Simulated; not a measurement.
One stationary structure of CrPb2O5. Space group C2/m (No. 12). All values below come from r2SCAN (plane waves to 500 eV, PAW, scalar-relativistic).

```xyz
16
Lattice="6.9969 -2.8524 0.0000 6.9969 2.8524 0.0000 -2.9784 0.0000 6.5113" Properties=species:S:1:pos:R:3 pbc="T T T"
Cr     9.1124     0.0000     5.4654
Cr     1.9030     0.0000     1.0459
Pb     4.9923     0.0000     4.9851
Pb     6.0232     0.0000     1.5262
Pb    10.8395     0.0000     2.5380
Pb     0.1759     0.0000     3.9733
O      5.5077    -1.4136     3.2556
O      5.5077     1.4136     3.2556
O      8.2363    -1.5295     1.7529
O      2.7791     1.5295     4.7584
O      2.7791    -1.5295     4.7584
O      8.2363     1.5295     1.7529
O     -1.3533     0.0000     5.9273
O     12.3688     0.0000     0.5840
O      7.4913     0.0000     5.1723
O      3.5241     0.0000     1.3390
```

```yaml
volume_per_atom: 16.24 Å³
band_gap: 1.92 eV, indirect (valence top at V2, conduction bottom at Γ) (no spin-orbit coupling)
smallest_direct_gap: 2.17 eV at M2
magnetic_moment: zero (the starting moments vanished)
shortest_distances: Cr–O 1.64 Å; O–Pb 2.29 Å; O–O 2.65 Å; Cr–Pb 3.40 Å
k-mesh: 5×5×4
```

Band energies at high-symmetry points (eV from the VBM; labels of this space group; no spin-orbit coupling), from −5 eV up to 5.9 eV:

| point | energies |
|---|---|
| Γ | -4.83 -4.64 -4.64 -4.61 -4.28 -4.27 -4.26 -3.85 -3.47 -3.34 -3.20 -3.09 -2.72 -2.62 -2.53 -2.36 -2.26 -1.97 -1.74 -1.55 -1.52 -1.37 -1.32 -1.11 -0.95 -0.84 -0.65 -0.35 1.92 2.35 2.37 2.50 3.15 3.33 3.90 3.97 4.32 4.35 4.53 5.59 5.71 5.82 |
| C | -4.83 -4.78 -4.56 -4.37 -4.21 -4.16 -4.11 -3.69 -3.45 -3.33 -3.00 -2.98 -2.84 -2.73 -2.36 -2.33 -2.20 -2.13 -1.86 -1.80 -1.68 -1.61 -1.46 -1.33 -1.27 -1.08 -0.39 -0.03 2.30 2.36 2.54 2.60 3.57 3.69 3.81 3.87 4.05 4.20 4.67 5.43 5.49 5.90 |
| C2 | -4.83 -4.78 -4.56 -4.37 -4.21 -4.16 -4.11 -3.69 -3.45 -3.33 -3.00 -2.98 -2.84 -2.73 -2.36 -2.33 -2.20 -2.13 -1.86 -1.80 -1.68 -1.61 -1.46 -1.33 -1.27 -1.08 -0.39 -0.03 2.30 2.36 2.54 2.60 3.57 3.69 3.81 3.87 4.05 4.20 4.67 5.43 5.49 5.90 |
| Y2 | -4.83 -4.77 -4.63 -4.46 -4.42 -4.40 -4.38 -4.31 -4.11 -4.02 -3.73 -3.37 -3.23 -3.08 -2.96 -2.84 -2.70 -2.61 -2.54 -1.73 -1.67 -1.62 -1.60 -1.41 -1.28 -1.22 -1.17 -0.83 -0.50 -0.29 2.12 2.34 2.39 2.57 3.70 3.76 3.90 4.14 4.20 4.38 4.78 4.87 5.50 5.52 |
| M2 | -4.74 -4.72 -4.65 -4.46 -4.34 -4.34 -4.28 -4.22 -4.14 -3.87 -3.75 -3.40 -3.36 -3.22 -3.02 -2.67 -2.66 -2.32 -2.24 -2.08 -1.87 -1.80 -1.77 -1.31 -1.24 -1.16 -1.16 -0.85 -0.55 -0.18 1.99 2.06 2.23 2.36 3.86 3.89 4.19 4.23 4.27 4.30 4.35 5.32 5.48 5.80 |
| D | -4.92 -4.62 -4.60 -4.51 -4.36 -4.14 -4.13 -4.03 -3.96 -3.71 -3.30 -3.08 -2.95 -2.92 -2.80 -2.54 -2.30 -2.19 -1.98 -1.96 -1.82 -1.65 -1.60 -1.47 -1.38 -0.87 -0.79 -0.41 -0.25 2.08 2.24 2.26 2.48 3.63 3.67 3.93 4.05 4.14 4.22 4.92 5.16 5.54 5.58 |
| D2 | -4.92 -4.62 -4.60 -4.51 -4.36 -4.14 -4.13 -4.03 -3.96 -3.71 -3.30 -3.08 -2.95 -2.92 -2.80 -2.54 -2.30 -2.19 -1.98 -1.96 -1.82 -1.65 -1.60 -1.47 -1.38 -0.87 -0.79 -0.41 -0.25 2.08 2.24 2.26 2.48 3.63 3.67 3.93 4.05 4.14 4.22 4.92 5.16 5.54 5.58 |
| A | -4.95 -4.82 -4.81 -4.70 -4.66 -4.47 -4.45 -4.19 -4.13 -3.65 -3.53 -3.37 -3.21 -2.96 -2.89 -2.64 -2.51 -2.33 -2.26 -2.26 -1.65 -1.48 -1.47 -1.39 -1.36 -1.07 -0.84 -0.84 -0.76 -0.48 2.05 2.12 2.15 2.51 3.32 3.44 3.71 4.03 4.26 4.35 4.54 5.35 5.72 |

No spin polarisation in the result: the starting moments vanished. A magnetic state may lie lower. The d or f electrons are treated with no Hubbard U. Spin-orbit coupling is missing; with elements this heavy it can move band edges by tenths of an eV or more.

The run could not lose the symmetry of its start.
